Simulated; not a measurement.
# Computed properties of AlBRu$_{3}$

AlBRu$_{3}$:
Space group Pm-3m (No. 221); a = 4.0124 Å, b = 4.0124 Å, c = 4.0124 Å, α = 90.00°, β = 90.00°, γ = 90.00°

| atom | site | symmetry | x | y | z |
|---|---|---|---|---|---|
| Al | 1a | m-3m | 0.0000 | 0.0000 | 0.0000 |
| Ru | 3c | 4/mm.m | 0.0000 | 0.5000 | 0.5000 |
| B | 1b | m-3m | 0.5000 | 0.5000 | 0.5000 |

Space group Pm-3m (No. 221), cubic perovskite; conventional cell a = b = c = 4.012 Å, α = β = γ = 90.00°.

Method: plane-wave PAW PBEsol. The cell and atoms are relaxed at this level. Other levels are named where they apply.

### Cell and energy

Volume per atom: 12.92 Å³
Density: 8.77 g/cm³
Formation energy from the elements (no fitted shifts): -0.078 eV/atom

### Electronic structure

- Electronic character = metallic (no gap)
- Density of states at the Fermi level = 1.5 states/eV per atom (mean over ±0.08 eV)
- Gap with spin–orbit coupling = none (metallic)

### Mechanics

- Bulk modulus (Birch–Murnaghan fit): 245 GPa
- Pressure derivative B′: 4.5
- Elastic constants (relaxed ions, GPa): C11 = 492, C12 = 121, C44 = 77.6
- Mechanical stability: stable (all eigenvalues of C positive)
- Hill bulk and shear moduli: 245 and 111 GPa
- Young's modulus: 289 GPa
- Poisson's ratio: 0.30
- Debye temperature from the elastic constants: 504 K

### Phonons

Highest zone-centre frequency: 684 cm⁻¹
Zone-centre stability: unstable, softest mode 72i cm⁻¹

The start of the workflow was typed in or built on a structure type; neither database checked (COD, Materials Project) lists it. Its standing as an ambient phase is unchecked. The PBEsol relaxation kept the symmetry of its start. No spin polarisation was allowed. The volume moved by -16 % from the start of the relaxation. As this level gives no gap, shear constants depend on the k-mesh and smearing (Fermi–Dirac, 0.1 eV here). As this level gives no gap, phonon frequencies hold no LO–TO term and depend on the k-mesh and smearing (Fermi–Dirac, 0.1 eV here). The references are the lowest solids computed at this level, not always the standard phases. Scalar-relativistic: spin–orbit coupling is off unless named, which matters more the heavier the elements.

Potentials: the earlier of the program's two PAW sets. The files were generated under PBE; for other functionals the program regenerates the frozen cores, and for LDA and PBEsol the local potential too.
